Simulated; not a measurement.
Formation energies at 0 K from plane-wave PAW PBEsol, against the elements in the same set-up, with no fitted corrections:

```csv
phase,ΔH_f (eV/atom)
"Hf2O3, P-4m2 (Hf on 2g, O on 1a, O on 1b, O on 1d)",-2.908
"HfO2, P2_1/c (Hf on 4e, O on 4e, O on 4e)",-3.517
```

### Question
Is Hf6O, P-31m (Hf on 6k, O on 1a) stable against these phases and the elements? Estimate its formation energy too.

### Answer
Its ΔH_f is -0.812 eV/atom. The lowest competing mixture is 0.79 Hf + 0.21 HfO2 (fractions of atoms) at -0.754 eV/atom, so it lies 58 meV/atom below it and is stable within this set. The full set behind this holds at least three quarters of the ordered compounds of these elements in the selection from the Crystallography Open Database that was checked; others could change the result.

Typed or built starts, not in the databases checked: Hf6O, P-31m (Hf on 6k, O on 1a); Hf2O3, P-4m2 (Hf on 2g, O on 1a, O on 1b, O on 1d). All cells were relaxed under the symmetry of their starts (and spin orders); stability against distortions was not tested throughout. Named crystals with no word on spin ran without spin polarisation. Spin–orbit coupling is left out wherever it is not named.

Potentials: the earlier of the program's two PAW sets. The files were generated under PBE; for other functionals the program regenerates the frozen cores, and for LDA and PBEsol the local potential too.

Formation energies count from the lowest solids of the elements computed at the same level, not from gases.
